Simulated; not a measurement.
## PaGe (space group Fm-3m, from a cell of ThGe)

The computed numbers are results of PBEsol, scalar-relativistic (collinear spin) in a plane-wave PAW code at 420 eV, 10×10×10 k-mesh, Gaussian smearing of 0.05 eV; PAW files: the program's generated set soft_2.

```
CELL_PARAMETERS angstrom
0.00000 2.88884 2.88884
2.88884 0.00000 2.88884
2.88884 2.88884 0.00000
ATOMIC_POSITIONS crystal
Pa 0.50000 0.50000 0.50000
Ge 0.00000 0.00000 0.00000
```

The start was a prototype's sites filled with these elements, not a measured cell.

Magnetic state: non-magnetic, site spin moments none.

The cell above was scaled in volume, its shape and atoms being fixed by the lattice's symmetry. Energies are counted from the cell above.

Cell and atoms are those of this level's equilibrium.

| V (Å³/atom) | ΔE (meV/atom) | P from the stress (GPa) |
| --- | --- | --- |
| 23.144 | 14.96 | 5.18 |
| 23.626 | 3.58 | 2.45 |
| 24.109 | 0.00 | 0.00 |
| 24.591 | 3.42 | -2.20 |
| 25.073 | 13.10 | -4.16 |

Do the energies and the pressures agree? Compare −ΔE/ΔV between neighbouring points (1 meV/Å³ = 0.1602 GPa) with the mean of their pressures.

| interval (Å³/atom) | −ΔE/ΔV (GPa) | mean P (GPa) |
| --- | --- | --- |
| 23.14 to 23.63 | 3.8 | 3.8 |
| 23.63 to 24.11 | 1.2 | 1.2 |
| 24.11 to 24.59 | -1.1 | -1.1 |
| 24.59 to 25.07 | -3.2 | -3.2 |
They differ by 0.04 GPa at most.

What do the two routes give for V0, B0 and B0′?

A third-order Birch–Murnaghan fit of the energies: V0 = 24.11 Å³/atom, B0 = 116 GPa, B0′ = 4.5. A polynomial of P in ln V, with B = −dP/d ln V at P = 0: V0 = 24.11 Å³/atom, B0 = 116 GPa, B0′ = 4.5.

B0·V0 = 116.1 GPa × 24.11 Å³ = 17.47 eV/atom sets the scale: near the minimum ΔE ≈ ½ B0 V0 x², with x = V/V0 − 1, and a pressure of 1.2 GPa squeezes the volume by about 1 %. At the ends of the curve: x = −4.0 % predicts 13.9 meV/atom and the run gives 15.0; x = +4.0 % predicts 14.1 meV/atom and the run gives 13.1. The curve is steeper than the parabola on the compressed side and flatter on the expanded side: the bulk modulus rises with pressure.

These numbers lack spin–orbit coupling. The starting moments died out; a magnetic state reached from other starts isn't excluded. The run is a metal.

Timing: 5 of the runs behind this (inputs of 2 atoms) needed 3.5 to 7.2 s of wall time each (median 3.7 s), on 4 threads (processor not recorded). Launch command: `dft run input.yaml --threads 4 --pin off --max-ram 4096MiB --backend cpu --events-out ev --progress --plain --runs-dir out`. The program was a development build.
